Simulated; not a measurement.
Relaxed-ion elastic tensor of FeBiO$_{3}$ (cubic perovskite, space group No. 221) in GPa (Voigt order), DFT-PBEsol with PAW potentials; density 9.51 g/cm³, 10.92 Å³ per atom.

```
 265   144   144   0.0   0.0   0.0
 144   265   144   0.0   0.0   0.0
 144   144   265   0.0   0.0   0.0
 0.0   0.0   0.0  64.1   0.0   0.0
 0.0   0.0   0.0   0.0  64.1   0.0
 0.0   0.0   0.0   0.0   0.0  64.1
```

Is the crystal mechanically stable?

Yes: the smallest eigenvalue of C is 64.1 GPa.

Work out the Voigt, Reuss and Hill averages.

K_V = 184, K_R = 184, K_H = 184; G_V = 62.8, G_R = 62.7, G_H = 62.8 GPa.

Give Young's modulus, Poisson's ratio, Pugh's ratio and the universal anisotropy index.

E = 9KG/(3K + G) = 169 GPa; ν = 0.35; K/G = 2.94 (ductile by the Pugh limit of 1.75); A_U = 5G_V/G_R + K_V/K_R − 6 = 0.00.

Estimate the sound speeds and the Debye temperature.

v_l = √((K + 4G/3)/ρ) = 5310 m/s, v_t = √(G/ρ) = 2570 m/s, mean 2890 m/s; Θ = (h/k)(3n/4πV)^(1/3) v_m = 387 K.

Give the Zener ratio and Young's modulus along [100], [110] and [111].

A = 2C44/(C11 − C12) = 1.06; 1/E = S11 − 2(S11 − S12 − S44/2)Γ with Γ = 0, 1/4, 1/3 gives 164, 170, 172 GPa.

Space group Pm-3m (cubic perovskite). The start of the workflow was typed in or built on a structure type; neither database checked (COD, Materials Project) lists it. It is not the phase usual at ambient conditions (space group No. 161). Symmetry was held in the PBEsol relaxation; whether a distortion lowers the energy is not shown. Spin order of the final state: ferromagnetic, chosen from 4 collinear starts compared on coarse meshes (ties went to the first, and starts can fall back to one state), not a proven ground state. No Hubbard U is applied. The compound may be a true metal, but semilocal functionals without U, or a wrong spin order, can also close a gap. As this level gives no gap, shear constants depend on the k-mesh and smearing (Fermi–Dirac, 0.1 eV here). On the denser mesh and wider smearing of the elastic run this cell carries a stress of 0.6 GPa. Scalar-relativistic: spin–orbit coupling is off unless named, which matters more the heavier the elements.

Potentials: the earlier of the program's two PAW sets. The files were generated under PBE; for other functionals the program regenerates the frozen cores, and for LDA and PBEsol the local potential too.
